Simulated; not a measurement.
According to the unnamed program at the PBE level (PAW), YIn in the CsCl type structure (Pm-3m) relaxes to a = 3.768 Å. Its formation energy from the elements is -0.51 eV/atom, with no fitted shifts.

Electronic character: metallic (no gap).

The bulk modulus is 56.7 GPa.

The workflow started from an entry of the Crystallography Open Database (COD). Whether it is the stable phase at ambient conditions was not checked. The cell was relaxed with PBE under the symmetry of its start; whether a distortion lowers the energy is not shown. The run is not spin-polarised. The references are the lowest solids computed at this level, not always the standard phases. Scalar-relativistic: spin–orbit coupling is off unless named, which matters more the heavier the elements.

Potentials: the later of the program's two PAW sets.
